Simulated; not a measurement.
Co (dhcp (α-La type)), relaxed and computed with several functionals (plane waves, PAW).

```tsv
functional	a (Å)	c (Å)	V (Å³/atom)	spin order and moments (μB)
LDA	2.428	7.864	10.03	ferromagnetic; net 1.53 per atom; largest site about 1.6
PBEsol	2.457	7.958	10.40	ferromagnetic; net 1.60 per atom; largest site about 1.7
PBE	2.495	8.083	10.89	ferromagnetic; net 1.64 per atom; largest site about 1.7
PBE+D3(BJ)	2.471	8.004	10.58	ferromagnetic; net 1.62 per atom; largest site about 1.7
r²SCAN	2.473	8.073	10.69	ferromagnetic; net 1.79 per atom; largest site about 1.9
r²SCAN+D4	2.465	8.051	10.59	ferromagnetic; net 1.78 per atom; largest site about 1.9
```

Spin orders computed, not proven ground states: Co, dhcp (α-La type) with LDA ferromagnetic; Co, dhcp (α-La type) with PBEsol ferromagnetic; Co, dhcp (α-La type) with PBE ferromagnetic; Co, dhcp (α-La type) with PBE+D3(BJ) ferromagnetic; Co, dhcp (α-La type) with r²SCAN ferromagnetic; Co, dhcp (α-La type) with r²SCAN+D4 ferromagnetic. Not the usual ambient phase: Co, dhcp (α-La type). All cells were relaxed under the symmetry of their starts (and spin orders); stability against distortions was not tested throughout.

Potentials: the later of the program's two PAW sets.

The program is a plane-wave DFT code.
